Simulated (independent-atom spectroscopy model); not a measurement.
**X-ray reflectivity of NiO / PbS / Si**

Model calculation of the specular X-ray reflectivity by Parratt recursion with Névot-Croce roughness and Henke factors; no beam divergence or background; θ is the grazing angle of incidence, not 2θ. Photon energy 8047.8 eV; layers from the top.

```
layer  density (g/cm³)  thickness (nm)  roughness of its top (nm)
  NiO             5.79            6.66                       0.31
  PbS             6.78              29                       0.63
   Si             2.33       substrate                       0.82
```

```csv
θ (°),log₁₀ R
0.08,0.00
0.11,-0.01
0.14,-0.01
0.17,-0.01
0.2,-0.02
0.23,-0.02
0.26,-0.03
0.29,-0.05
0.32,-0.12
0.35,-0.47
0.38,-0.73
0.41,-1.26
0.44,-1.36
0.47,-1.43
0.5,-2.16
0.53,-1.84
0.56,-1.84
0.59,-2.48
0.62,-2.30
0.65,-2.07
0.68,-2.39
0.71,-2.78
0.74,-2.39
0.77,-2.38
0.8,-2.79
0.83,-2.91
0.86,-2.62
0.89,-2.71
0.92,-3.14
0.95,-3.16
0.98,-2.93
1.01,-3.06
1.04,-3.50
1.07,-3.43
1.1,-3.22
1.13,-3.38
1.16,-3.77
1.19,-3.61
1.22,-3.45
1.25,-3.60
1.28,-3.88
1.31,-3.74
1.34,-3.61
1.37,-3.75
1.4,-3.97
1.43,-3.88
1.46,-3.79
1.49,-3.91
1.52,-4.11
1.55,-4.07
1.58,-4.00
1.61,-4.11
1.64,-4.30
1.67,-4.29
1.7,-4.22
1.73,-4.31
1.76,-4.47
1.79,-4.47
1.82,-4.41
1.85,-4.48
```

The reflectivity stays below one half from 0.35° on. Away from its ends the grid shows 12 minima deeper than 0.02 in log₁₀ R, and log₁₀ R is -4.5 at 1.85°.
